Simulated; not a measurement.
InN (P6_3mc) was relaxed and computed twice (plane waves, PAW), once with LDA and once with PBEsol.

|  | run 1 | run 2 |
|---|---|---|
| cell | a = b = 3.531 Å, c = 11.475 Å, α = β = 90.00°, γ = 120.00° | a = b = 3.4978 Å, c = 11.3710 Å, α = β = 90.00°, γ = 120.00° |
| ΔH_f (eV/atom) | 0.01 | -0.12 |
| B₀ by P(V) fit (GPa) | 135 | 146 |
| K_Hill (GPa) | 135 | 146 |
| G_Hill (GPa) | 53.6 | 56.1 |
| highest Γ mode, no LO–TO term (cm⁻¹) | 574 | 591 |
| Θ_D (K) | 373 | 380 |

Problem. Which run used which functional?

Solution. Run 1 is PBEsol, run 2 is LDA.

Built on a structure type that need not be the filed one of that space group: InN, P6_3mc (In on 2a, In on 2b, N on 2a, N on 2b). Not the usual ambient phase: InN, P6_3mc (In on 2a, In on 2b, N on 2a, N on 2b). All cells were relaxed under the symmetry of their starts (and spin orders); stability against distortions was not tested throughout. Scalar-relativistic: spin–orbit coupling is off unless named, which matters more the heavier the elements.

Potentials: the later of the program's two PAW sets.

The program is a plane-wave DFT code.

Formation energies count from the lowest solids of the elements computed at the same level, not from gases.
